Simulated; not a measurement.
**ScHg: a sweep of one setting**

```yaml
crystal:
  lattice:
    - [3.48000, 0.00000, 0.00000]
    - [0.00000, 3.48000, 0.00000]
    - [0.00000, 0.00000, 3.48000]
  atoms:
    - { symbol: Sc, position: [0.50000, 0.50000, 0.50000] }
    - { symbol: Hg, position: [0.00000, 0.00000, 0.00000] }
```

Atoms are numbered in the order listed.

The cell is COD entry 1522352, as deposited and not checked against the literature; nothing was relaxed.

Spin polarisation is left out, and whether a magnetic state lies lower isn't shown here.

Spin–orbit coupling is left out, though it moves levels of the heavy atoms by tenths of an eV or more.

Level of theory: DFT, PBE, all-electron LAPW, scalar-relativistic.

Settings: a Γ-centred 11×11×11 k mesh, Fermi–Dirac smearing of 0.08 eV, basis error target 0.25 meV/atom, no spin polarisation. One setting is then changed at a time.

| k mesh | free energy less the base's (meV/atom) | P (GPa) | cutoff chosen (eV) |
| --- | --- | --- | --- |
| 11×11×11 (base) | 0.0 | 3.22 | 241 |
| 3×3×3 | 95.0 | 3.69 | 241 |
| 6×6×6 | ? | ? | 241 |
| 8×8×8 | 0.8 | 3.25 | 241 |
| 15×15×15 | 0.1 | 3.20 | 241 |

Question: What belongs in the row "6×6×6", column "free energy less the base's (meV/atom)"?

Answer: -13.3.

Question: What belongs in the row "6×6×6", column "P (GPa)"?

Answer: 3.03.

Run times: 5 timed runs behind this (inputs of 2 atoms) needed 5.4 to 67 s of wall time each (median 21 s), on one thread (processor not recorded). The program was a development build.
